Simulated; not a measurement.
Mg₂Si:
```
Mg2Si
1.0
    0.00000     3.16900     3.16900
    3.16900     0.00000     3.16900
    3.16900     3.16900     0.00000
Si Mg
1 2
Direct
  0.00000   0.00000   0.00000
  0.25000   0.25000   0.25000
  0.75000   0.75000   0.75000
```

Relaxed with r²SCAN. r²SCAN (plane waves, PAW) gives a gap of 0.45 eV.

Question: What gap does HSE06 give on the same cell (PAW)?

Answer: 0.56 eV, 0.12 eV more. The hybrid was solved on a coarser mesh and at special points; its gap is the smallest among all of these.

```json
[
 {"k": "Γ", "v1 r²SCAN": "0.00", "c1 r²SCAN": "2.50", "v1 HSE06": "?", "c1 HSE06": "?"},
 {"k": "X", "v1 r²SCAN": "-2.04", "c1 r²SCAN": "0.45", "v1 HSE06": "-2.17", "c1 HSE06": "0.56"},
 {"k": "L", "v1 r²SCAN": "-0.74", "c1 r²SCAN": "1.76", "v1 HSE06": "?", "c1 HSE06": "?"},
 {"k": "W", "v1 r²SCAN": "-2.74", "c1 r²SCAN": "2.97", "v1 HSE06": "?", "c1 HSE06": "?"},
 {"k": "K", "v1 r²SCAN": "-1.70", "c1 r²SCAN": "1.01", "v1 HSE06": "?", "c1 HSE06": "?"}
]
```

Question: Top valence (v1) and lowest conduction level (c1) in eV from each method's valence maximum (which need not be a listed point): supply the withheld HSE06 values.

Answer: 
- Γ, v1 HSE06: 0.00
- Γ, c1 HSE06: 2.54
- W, v1 HSE06: -2.92
- W, c1 HSE06: 3.18
- K, v1 HSE06: -1.81
- K, c1 HSE06: 1.14
- L, v1 HSE06: -0.78
- L, c1 HSE06: 1.85

Cost on shared cores: the r²SCAN run (SCF on a 8×8×8 mesh, then bands and DOS) very roughly 30 core-seconds, the HSE06 run (SCF on 6×6×6, then a few points) roughly 100 core-seconds; the tasks are unlike.

Space group Fm-3m (fluorite or antifluorite type). The cell was relaxed with r²SCAN under the symmetry of its start; phonons on a q-mesh show no instability.

Potentials: the later of the program's two PAW sets.
